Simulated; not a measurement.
MnO2:
```yaml
crystal:
  lattice:
    - [2.84034, 0.00000, 0.00000]
    - [-1.42017, 2.45981, 0.00000]
    - [0.00000, 0.00000, 5.07907]
  atoms:
    - { symbol: Mn, position: [0.00000, 0.00000, 0.50000] }
    - { symbol: O, position: [0.66667, 0.33333, 0.31300] }
    - { symbol: O, position: [0.33333, 0.66667, 0.68700] }
```

Relaxed with PBEsol. Special points in fractions of this cell's reciprocal vectors: Γ (0.000, 0.000, 0.000); M (0.500, 0.000, 0.000); K (0.333, 0.333, 0.000); A (0.000, 0.000, 0.500); L (0.500, 0.000, 0.500); H (0.333, 0.333, 0.500).

Task: List the band energies nearest the valence-band maximum at these points for DFT-PBEsol with PAW potentials.

Result: In eV from the valence-band maximum; about four levels below and three above (degenerate sets whole), none deeper than 8.9 eV; … stands for higher levels left out; points with the same levels are listed once.

| k | below | above |
|---|---|---|
| Γ ↑ | -1.57 -1.48 -1.48 -0.25 | 2.95 2.95 … |
| M ↑ | -2.36 -1.76 -1.73 -0.94 | 2.24 2.81 … |
| K ↑ | -2.96 -2.11 -0.69 -0.69 | 2.08 2.08 … |
| A ↑ | -2.29 -1.49 -1.49 -0.05 | 2.97 2.97 … |
| L ↑ | -2.08 -1.76 -1.75 -1.00 | 2.24 2.78 … |
| H ↑ | -3.07 -2.10 -0.74 -0.74 | 2.21 2.21 … |
| Γ ↓ | -5.14 -5.14 -1.39 -1.38 -1.38 | 0.77 0.77 2.44 |
| M ↓ | -4.34 -3.22 -2.83 -2.15 | 1.09 1.57 1.90 |
| K ↓ | -4.82 -2.90 -2.90 -2.77 | 1.13 2.01 2.01 |
| A ↓ | -4.97 -2.14 -1.39 -1.39 | 0.77 0.77 2.55 |
| L ↓ | -4.36 -3.16 -2.80 -1.86 | 1.06 1.57 1.88 |
| H ↓ | -4.74 -2.89 -2.83 -2.83 | 1.16 1.99 1.99 |

Space group P-3m1 (CdI2 type). The first step of the workflow began from a Materials Project structure, measured or hypothetical; the Crystallography Open Database copy checked does not list it. It is not the phase usual at ambient conditions (space group No. 136). The PBEsol relaxation kept the symmetry of its start; of distortions, only those at the zone centre were tested. Magnetic state: started spin-polarised and ended ferromagnetic (final Löwdin moments 2.8 μB on Mn, 0.1 μB on each O), chosen from 5 collinear starts compared on coarse meshes (ties went to the first, and starts can fall back to one state), not a proven ground state. No Hubbard U is applied. A crystal of weakly bound layers computed without a dispersion correction: the cell and the soft elastic constants depend strongly on that.

Potentials: the later of the program's two PAW sets.
